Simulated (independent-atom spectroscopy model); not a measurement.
Calculated for a thin film: kinematic factor at the mean atomic weight, Rutherford cross section in the laboratory frame with L'Ecuyer screening, area = atoms × cross section. Energy loss, isotope splitting and nuclear resonances are left out, resolution is ideal, and atoms about as light as the ion give no peak. Conditions: 1.5 MeV ⁴He ions, scattering angle 165°.

Question: Which composition gives this spectrum?

```tsv
energy (keV)	relative intensity
647	10.2
1359	81.7
1373	100.0
```

In this model the signal per atom, relative to the largest, is 0.0146 for the peak at 647, 0.817 for the peak at 1359, 1.00 for the peak at 1373.

A. Tb₂HfF₁₄
B. Tb₂HfF₅
C. TbHfF₇
D. Tb₂Hf₃F₇

Answer: C. Assignments: 647 F, 1359 Tb, 1373 Hf. Intensity over signal per atom gives F 10.2/0.0146 ≈ 700, Tb 81.7/0.817 ≈ 100, Hf 100.0/1.00 ≈ 100, in the ratio 7 : 1 : 1.
